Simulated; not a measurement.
# Frozen-phonon scan for CaTiO3 (cubic perovskite)

Relaxed CaTiO3 (cubic perovskite):

```
CELL_PARAMETERS angstrom
      7.76479     0.00000     0.00000
      3.88239     3.88239     0.00000
      0.00000     0.00000     3.88239
ATOMIC_POSITIONS crystal
  Ca 0.00000 0.00000 0.00000
  Ca 0.50000 0.00000 0.00000
  Ti 0.00000 0.50000 0.50000
  Ti 0.50000 0.50000 0.50000
  O  0.75000 0.50000 0.50000
  O  0.25000 0.50000 0.50000
  O  0.00000 0.50000 0.00000
  O  0.50000 0.50000 0.00000
  O  0.25000 0.00000 0.50000
  O  0.75000 0.00000 0.50000
```

A phonon eigenvector at M = (0.5, 0.5, 0.0) is frozen into this cell: atom i moves by Q times the vector below, so Q is the largest atomic displacement, in Å. The cell is held. (q is in reciprocal vectors of the primitive cell; the cell shown is doubled to hold the pattern.)

```json
[
 {"atom": "O5", "x": "1.000", "y": "0.000", "z": "0.000"},
 {"atom": "O6", "x": "-1.000", "y": "0.000", "z": "0.000"},
 {"atom": "O9", "x": "0.000", "y": "-1.000", "z": "0.000"},
 {"atom": "O10", "x": "0.000", "y": "1.000", "z": "0.000"}
]
```

Atoms not listed stay in place.

The numbers are results of PBE (plane waves to 420 eV, PAW, scalar-relativistic), not measurements. k mesh 9×9×9 (Γ-centred), Fermi-Dirac smearing 0.05 eV. E stands for the smeared free energy. Stress and pressure are positive under compression. CaTiO3 is run without spin polarisation. CaTiO3 was relaxed with its symmetry unable to fall. The PAW data are the program's earlier set. This is a high-temperature form of CaTiO3. ΔE is measured from the undisplaced structure.

```tsv
Q (Å)	ΔE (meV/cell)	−dE/dQ from forces (eV/Å)	P (GPa)
-0.100	363	7.747	2.44
-0.083	247	6.221	1.69
-0.067	155	4.814	1.08
-0.050	86	3.510	0.61
-0.033	38	2.290	0.27
-0.017	9	1.130	0.07
0.000	0	0.000	0.00
0.017	9	-1.130	0.07
0.033	38	-2.290	0.27
0.050	86	-3.510	0.61
0.067	155	-4.814	1.08
0.083	247	-6.221	1.69
0.100	363	-7.747	2.44
```

Key numbers:

* **Energy at Q = 0.100 Å**: 363 meV/cell
* **Space group of the distorted cell**: P4/mbm (No. 127), lowered from Pm-3m
* **Symmetry of the curve**: even: the same for both signs
* **Shape of the curve**: a single well with its minimum at or next to zero displacement
* **Harmonic wavenumber from the curvature (finite differences)**: 535 cm⁻¹
* **Wavenumber by perturbation theory (DFPT, on another k mesh)**: 535 cm⁻¹

(For displaced atoms, the force is minus the slope of the energy, and its curvature is a force constant, which sets phonon frequencies.)
